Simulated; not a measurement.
Each is relaxed and computed with plane-wave PAW r²SCAN. Which is the only metal?
A) B2CO, P-4m2 (B on 2g, C on 1a, O on 1c)
B) MoC, Pm-3m (Mo on 3c, C on 3d)
C) B4C, R-3m (B on 18h, B on 18h, C on 6c, C on 3b)
D) SiC, 6H polytype

B, MoC, Pm-3m (Mo on 3c, C on 3d). MoC: metal; B4C: gap 1.79 eV (indirect); B2CO: gap 2.19 eV (indirect); SiC: gap 2.38 eV (indirect). Typed or built starts, not in the databases checked: MoC, Pm-3m (Mo on 3c, C on 3d); B2CO, P-4m2 (B on 2g, C on 1a, O on 1c). SiC, 6H polytype, is one of several common polytypes met at ambient conditions. Standing as an ambient phase not checked: B4C, R-3m (B on 18h, B on 18h, C on 6c, C on 3b). All cells were relaxed under the symmetry of their starts (and spin orders); stability against distortions was not tested throughout. Named crystals with no word on spin ran without spin polarisation. Scalar-relativistic: spin–orbit coupling is off unless named, which matters more the heavier the elements.

Potentials: the earlier of the program's two PAW sets. The files were generated under PBE; for other functionals the program regenerates the frozen cores, and for LDA and PBEsol the local potential too.
